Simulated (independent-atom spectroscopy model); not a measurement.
Simulated: specular X-ray reflectivity by Parratt recursion with Névot-Croce roughness and Henke factors; no beam divergence or background; θ is the grazing angle of incidence, not 2θ. Photon energy 17479.3 eV (λ = 0.7093 Å).

Q: A film of Sc lies on Si (density 2.33 g/cm³, roughness 0.83 nm). What thickness, density and surface roughness give this curve?

```
θ (°)  log₁₀ R
 0.07    -0.01
 0.09    -0.02
 0.11    -0.32
 0.13    -1.01
 0.15    -1.67
 0.17    -1.82
 0.19    -1.99
 0.21    -2.33
 0.23    -2.69
 0.25    -2.80
 0.27    -2.84
 0.29    -3.03
 0.31    -3.34
 0.33    -3.58
 0.35    -3.60
 0.37    -3.64
 0.39    -3.83
 0.41    -4.13
 0.43    -4.33
 0.45    -4.33
 0.47    -4.37
 0.49    -4.56
 0.51    -4.86
 0.53    -5.06
 0.55    -5.04
 0.57    -5.07
 0.59    -5.27
 0.61    -5.59
 0.63    -5.79
 0.65    -5.76
 0.67    -5.79
 0.69    -5.99
 0.71    -6.33
 0.73    -6.57
 0.75    -6.52
 0.77    -6.54
 0.79    -6.74
 0.81    -7.11
 0.83    -7.38
 0.85    -7.32
 0.87    -7.32
 0.89    -7.52
 0.91    -7.92
 0.93    -8.26
 0.95    -8.18
 0.97    -8.15
 0.99    -8.35
 1.01    -8.78
```

A: The curve was made with thickness 19.9 nm, density 2.82 g/cm³ and roughness 0.93 nm. In a fit the fringe spacing fixes the thickness, the fringe contrast, and the critical angle where the film's is the higher one, the density, and the decay at high angle the roughness. Three successive clear minima on this grid, from 0.73° to 0.93°, give λ/(2Δsin θ) ≈ 20 nm without a refraction correction.
